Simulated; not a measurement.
Polymorphs of ZnGaNO, each relaxed with plane-wave PAW r²SCAN:

A: P3m1
a = 3.2368 Å, b = 3.2368 Å, c = 20.7256 Å, α = 90.00°, β = 90.00°, γ = 120.00°

| atom | site | symmetry | x | y | z |
|---|---|---|---|---|---|
| Ga | 1b | 3m. | 0.3333 | 0.6667 | 0.0009 |
| N | 1b | 3m. | 0.3333 | 0.6667 | 0.0928 |
| Ga | 1c | 3m. | 0.6667 | 0.3333 | 0.1265 |
| N | 1c | 3m. | 0.6667 | 0.3333 | 0.2181 |
| Ga | 1b | 3m. | 0.3333 | 0.6667 | 0.2517 |
| N | 1b | 3m. | 0.3333 | 0.6667 | 0.3433 |
| Ga | 1c | 3m. | 0.6667 | 0.3333 | 0.3772 |
| N | 1c | 3m. | 0.6667 | 0.3333 | 0.4689 |
| Zn | 1b | 3m. | 0.3333 | 0.6667 | 0.4956 |
| O | 1b | 3m. | 0.3333 | 0.6667 | 0.5979 |
| Zn | 1c | 3m. | 0.6667 | 0.3333 | 0.6188 |
| O | 1c | 3m. | 0.6667 | 0.3333 | 0.7208 |
| Zn | 1b | 3m. | 0.3333 | 0.6667 | 0.7415 |
| O | 1b | 3m. | 0.3333 | 0.6667 | 0.8440 |
| Zn | 1c | 3m. | 0.6667 | 0.3333 | 0.8640 |
| O | 1c | 3m. | 0.6667 | 0.3333 | 0.9706 |

B: P3m1
a = b = 3.245 Å, c = 5.263 Å, α = β = 90.00°, γ = 120.00°

```csv
atom,site,symmetry,x,y,z
Ga,1b,3m.,0.3333,0.6667,0.0222
N,1b,3m.,0.3333,0.6667,0.3712
Zn,1c,3m.,0.6667,0.3333,0.4715
O,1c,3m.,0.6667,0.3333,0.8883
```

C: Pna2_1
a = 5.601 Å, b = 6.432 Å, c = 5.187 Å, α = β = γ = 90.00°

```json
[
 {"atom": "Zn", "site": "4a", "symmetry": "1", "x": "0.0766", "y": "0.6150", "z": "0.0094"},
 {"atom": "Ga", "site": "4a", "symmetry": "1", "x": "0.0815", "y": "0.1342", "z": "0.9949"},
 {"atom": "O", "site": "4a", "symmetry": "1", "x": "0.0704", "y": "0.1138", "z": "0.3672"},
 {"atom": "N", "site": "4a", "symmetry": "1", "x": "0.0981", "y": "0.6330", "z": "0.3885"}
]
```

Q: Put the candidates in order of energy per atom at 0 K, lowest first, for r²SCAN.

A: C (+0 meV/atom), A (+98 meV/atom), B (+249 meV/atom)

Q: Give each one's gap.

A: A no gap; B no gap; C 1.69 eV.

All three are hypothetical ordered cells, relaxed from typed or built starts; A and B are GaN/ZnO layer stackings along c. All cells were relaxed under the symmetry of their starts (and spin orders); stability against distortions was not tested throughout. Scalar-relativistic: spin–orbit coupling is off unless named, which matters more the heavier the elements.

Energies hold the estimated change up to a 700 eV cutoff; steps of a few meV lie near the error of the meshes.

Potentials: the earlier of the program's two PAW sets.
